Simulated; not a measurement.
A generated cell, not matched to a known phase here, of Cu$_{2}$Se: Fm-3m (No. 225), cF12, anti-fluorite type; a = 5.834 Å, b = 5.834 Å, c = 5.834 Å, α = 90.00°, β = 90.00°, γ = 90.00°; Se 4a (0.000, 0.000, 0.000); Cu 8c (0.250, 0.250, 0.250). Method: PBE (plane waves to 420 eV, PAW, scalar-relativistic). Element references, the lowest calculated here: Cu (Fm-3m), Se (P3₁21).

Total energies (eV/atom, σ → 0; comparable only within this code, potentials and settings):

```json
[
 {"phase": "Cu2Se (Fm-3m)", "E (eV/atom)": "-6239.7848"},
 {"phase": "Cu (Fm-3m)", "E (eV/atom)": "-6625.1755"},
 {"phase": "Se (P3₁21)", "E (eV/atom)": "-5469.0793"}
]
```

Question: What is the formation energy of this Fm-3m form of Cu2Se from the elements?

Answer: E_f = -6239.7848 − [2 × (-6625.1755) + 1 × (-5469.0793)] / 3 = 0.03 eV/atom (0.1 eV per formula unit).

The positive sign holds for this ordered cell in PBE, without anion corrections; it does not show that copper selenide, a known compound, is unstable against the elements. Values are rounded to 0.01 eV/atom. Not shown to be the ambient phase of their composition (a lower form may be missing, and a cell relaxed within its start's symmetry can be a saddle point): Cu2Se (Fm-3m). The compounds carry no spin polarisation.
